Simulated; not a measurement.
K2PdF6 in space group P-3m1 (No. 164; K on 2d, Pd on 1a, F on 6i) at seven volumes, r²SCAN in a plane-wave PAW code, shape and atoms relaxed at each. One row is withheld.

| V (Å³/atom) | P (GPa) | gap on the k-mesh (eV) |
|---|---|---|
| 13.174 | 4.17 | 2.61 |
| 13.608 | 2.46 | 2.61 |
| 14.042 | 1.11 | 2.61 |
| 14.477 | 0.00 | 2.61 |
| 14.911 | -0.85 | 2.62 |
| 15.345 | ? | ? |
| 15.780 | -2.01 | 2.63 |

Problem. Fit the shown pressures and predict the withheld one.

Solution. P = (3/2)B₀(x^(7/2) − x^(5/2))[1 + (3/4)(B′ − 4)(x − 1)] with x = (V₀/V)^(2/3). Least squares on the six rows gives V₀ = 14.482 Å³/atom, B₀ = 31.8 GPa, B′ = 6.99. At V = 15.345, x = 0.9621 and P = -1.50 GPa. The run itself gave -1.50 GPa.

Problem. Do the same for the gap.

Solution. A parabola in y = ln(V/V₀) gives E_g = 2.61 + (0.1)y + (1)y² eV; at y = 0.0579 that is 2.62 eV. The run gave 2.63 eV.

The workflow started from a Materials Project entry (that database holds measured and hypothetical structures alike); the Crystallography Open Database files this formula in space group No. 164, but the cells were not matched. Its standing as an ambient phase is unchecked. Symmetry was held in the r²SCAN relaxation; whether a distortion lowers the energy is not shown. The run is not spin-polarised. Scalar-relativistic: spin–orbit coupling is off unless named, which matters more the heavier the elements.

Potentials: the later of the program's two PAW sets.
